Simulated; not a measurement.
One crystal and one scan (scan of one atom of the cell) at two levels, PBE (plane waves to 420 eV, PAW, scalar-relativistic) and r2SCAN (plane waves to 500 eV, PAW, scalar-relativistic), each from its own relaxed cell and on its own mesh. The cell shown is that of PBE.

Relaxed FeCo (CsCl type):

```xyz
2
Lattice="2.8451 0.0000 0.0000 0.0000 2.8451 0.0000 0.0000 0.0000 2.8451" Properties=species:S:1:pos:R:3 pbc="T T T"
Fe     0.0000     0.0000     0.0000
Co     1.4225     1.4225     1.4225
```

In this cell atom 2 (Co, nearest neighbour Fe at 2.464 Å; its periodic images, 2.8 Å or more away, move with it) is moved by s towards the nearest neighbour, unit vector (-0.577, -0.577, -0.577); all other atoms and the cell stay fixed.

E stands for the smeared free energy. FeCo was relaxed with its symmetry unable to fall. Relaxed FeCo ends ferromagnetic. Other magnetic orders were not checked, so this need not be the ground state. (PBE) Relaxed FeCo ends ferromagnetic. (r2SCAN) On this mesh the relaxed cell isn't quite at rest: it carries a pressure of 0.1 GPa (compression positive) at the zero of the scan. (r2SCAN) Relaxed FeCo ends ferromagnetic. With partly filled bands, energies and forces of such displacements shift with the k mesh and the smearing. Percentages come from the unrounded values. Both scans cover s from -0.490 to 0.490 Å.

```tsv
quantity	PBE	r2SCAN	PBE − r2SCAN
Lattice constant a (Å)	2.845	2.839	+0.006 (+0.2 %)
Magnetic moment of the relaxed cell (μB/cell)	4.54	4.83	-0.29 (-6.1 %)
Energy at s = 0.490 Å (meV/cell)	1036	1198	-162 (-13 %)
Force along the line at s = -0.490 Å (eV/Å)	5.450	5.981	-0.531 (-8.9 %)
Force constant k = d²E/ds² at s = 0 (finite differences) (eV/Å²)	6.33	8.32	-1.99 (-24 %)
Zone-centre optical wavenumber from k (cm⁻¹)	245	281	-36 (-13 %)
```

PBE gives the higher value for: lattice constant a. PBE gives the lower value for: magnetic moment of the relaxed cell; energy at s = 0.490 Å; force along the line at s = -0.490 Å; force constant k = d²E/ds² at s = 0; zone-centre optical wavenumber from k. Both give the same symmetry of the curve: even: the same for both signs. Neither level is exact: the differences show how much the result hangs on the functional.

ΔE (meV/cell), each from the undisplaced structure of its own level:

```tsv
s (Å)	PBE	r2SCAN
-0.490	1036	1198
-0.392	594	709
-0.294	305	378
-0.196	128	163
-0.098	31	40
0.000	0	0
0.098	31	40
0.196	128	163
0.294	305	378
0.392	594	709
0.490	1036	1198
```

(A displaced cell: forces are minus the slopes of the energy, force constants its curvatures, and phonons follow from these.)
